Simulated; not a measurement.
TiO (rock salt, space group No. 225) at seven volumes, PBE in a plane-wave PAW code, scaled uniformly. One row is withheld.

```tsv
V (Å³/atom)	P (GPa)
8.924	25.84
9.219	15.77
9.513	7.24
9.807	0.00
10.101	-6.15
10.395	?
10.690	-15.79
```

Problem. Fit the shown pressures and predict the withheld one.

Solution. P = (3/2)B₀(x^(7/2) − x^(5/2))[1 + (3/4)(B′ − 4)(x − 1)] with x = (V₀/V)^(2/3). Least squares on the six rows gives V₀ = 9.807 Å³/atom, B₀ = 222 GPa, B′ = 4.45. At V = 10.395, x = 0.9619 and P = -11.36 GPa. The run itself gave -11.36 GPa.

Space group Fm-3m (rock salt). The workflow started from an entry of the Crystallography Open Database (COD), which files this formula under 2 space groups. Whether it is the stable phase at ambient conditions was not checked. Symmetry was held in the PBE relaxation; its stability against distortions is not shown here. The run is not spin-polarised.

Potentials: the later of the program's two PAW sets.
